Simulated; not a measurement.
AlN (rock salt, Fm-3m), DFT-PBEsol with PAW potentials, all energies at zero smearing, with the estimated change up to a 700 eV cutoff added, with one set of potentials and settings (totals compare only within such a set). Cell of 2 atoms (1 Al, 1 N): -905.760 eV.

```csv
element,reference phase,E (eV/atom)
Al,"Fm-3m, 1 atoms in the cell",-524.5512
N,"Pa-3, 8 atoms in the cell",-378.4910
```

Formation energy per atom, worked out: (-905.760 − 1×(-524.5512) − 1×(-378.4910))/2 = -1.359 eV/atom (-131 kJ per mol of atoms), at 0 K, without zero-point energy or fitted corrections.

This is a known high-pressure phase of the composition, computed here at zero pressure and temperature. The PBEsol relaxation kept the symmetry of its start; phonons on a q-mesh show no instability. The volume moved by -16 % from the start of the relaxation. The references are the lowest solids computed at this level, not always the standard phases (solids in place of the gases).

Potentials: the earlier of the program's two PAW sets. The files were generated under PBE; for other functionals the program regenerates the frozen cores, and for LDA and PBEsol the local potential too.
